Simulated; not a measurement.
CaCu5-type CmRh5

Method: PBE+U (U_eff = 4 eV on Cm 5f), scalar-relativistic; collinear spin; PAW, 420 eV, Γ-centred 6×6×8 mesh, 0.05 eV Gaussian smearing; PAW files: the program's generated set soft_2.

```cif
data_structure
_symmetry_space_group_name_H-M 'P 1'
_symmetry_Int_Tables_number 1
_cell_length_a 5.2690
_cell_length_b 5.2690
_cell_length_c 4.3190
_cell_angle_alpha 90.000
_cell_angle_beta 90.000
_cell_angle_gamma 120.000
_cell_volume 103.84
loop_
_atom_site_label
_atom_site_type_symbol
_atom_site_fract_x
_atom_site_fract_y
_atom_site_fract_z
_atom_site_occupancy
Cm1 Cm 0.00000 0.00000 0.00000 1
Rh1 Rh 0.33333 0.66667 0.00000 1
Rh2 Rh 0.66667 0.33333 0.00000 1
Rh3 Rh 0.50000 0.00000 0.50000 1
Rh4 Rh 0.50000 0.50000 0.50000 1
Rh5 Rh 0.00000 0.50000 0.50000 1
```

The cell came from substitution into a structure type; no database entry of this phase was matched, which doesn't show that none exists.

Magnetic state: ferromagnetic, site spin moments Cm 6.87; Rh -0.18, -0.16 μB.

Question: Which orbitals carry the states at the Fermi level, and how many states are there?

Answer: Within 0.1 eV of it: Rh 4d 89 % (shares among the projected shells; no valence p shell of Rh is among them). The density of states at the Fermi level is about 8.1 states/eV per cell, averaged over 0.3 eV.

Density of states (tetrahedra, averaged over 0.4 eV; states/eV per cell of 6 atoms; energy in eV from the Fermi level; projections on Löwdin-orthogonalised atomic orbitals, summed over sites):

```csv
E,total,Rh 4d up,Rh 4d down,Cm 5f up,Cm 5f down,Rh 5s
-6.85,0.1,0.0,0.0,0.0,0.0,0.1
-6.45,0.4,0.1,0.1,0.0,0.0,0.2
-6.05,0.7,0.1,0.2,0.0,0.0,0.4
-5.65,1.7,0.5,0.5,0.0,0.0,0.6
-5.25,3.7,1.2,1.3,0.2,0.0,0.8
-4.85,20.5,2.6,1.3,15.1,0.0,0.9
-4.45,5.3,0.9,2.7,0.6,0.0,0.6
-4.05,11.7,4.6,4.8,0.7,0.0,0.6
-3.65,10.9,4.4,4.8,0.3,0.0,0.5
-3.25,11.3,5.0,4.8,0.2,0.0,0.5
-2.85,7.1,3.1,3.0,0.1,0.0,0.4
-2.45,9.3,4.0,3.9,0.1,0.0,0.5
-2.05,9.7,4.1,4.1,0.0,0.0,0.8
-1.65,8.3,3.3,3.6,0.0,0.0,0.6
-1.25,8.5,3.6,3.7,0.0,0.0,0.4
-0.85,9.5,3.4,5.1,0.0,0.0,0.3
-0.45,13.0,6.3,5.7,0.0,0.0,0.3
-0.05,8.6,4.3,3.3,0.0,0.0,0.4
0.35,5.0,2.3,1.9,0.0,0.0,0.3
0.75,4.4,1.8,1.8,0.0,0.0,0.3
1.15,5.3,2.2,1.7,0.0,0.0,0.4
1.55,2.3,0.6,0.4,0.0,0.1,0.3
1.95,1.5,0.3,0.2,0.0,0.1,0.2
2.35,2.5,0.5,0.3,0.0,0.1,0.4
2.75,4.9,0.8,0.5,0.0,0.6,0.5
3.15,12.0,0.4,0.7,0.0,8.4,0.5
3.55,9.8,0.2,0.5,0.0,6.9,0.3
3.95,3.0,0.3,0.1,0.0,0.4,0.2
4.35,2.9,0.2,0.2,0.0,0.2,0.3
4.75,3.2,0.2,0.2,0.0,0.1,0.3
5.15,1.9,0.1,0.1,0.0,0.0,0.2
```

Spin–orbit coupling, which matters for such heavy elements, is left out. The run wasn't fully tested for a lower electronic state. Site moments are of spin, integrated over atomic spheres. Only parallel moments were tried, so the real magnetic order may be another.

The run behind this (6 atoms in its input, 3 SCF iterations) needed 68 s (wall time) on 4 threads (processor not recorded). The program was a development build.
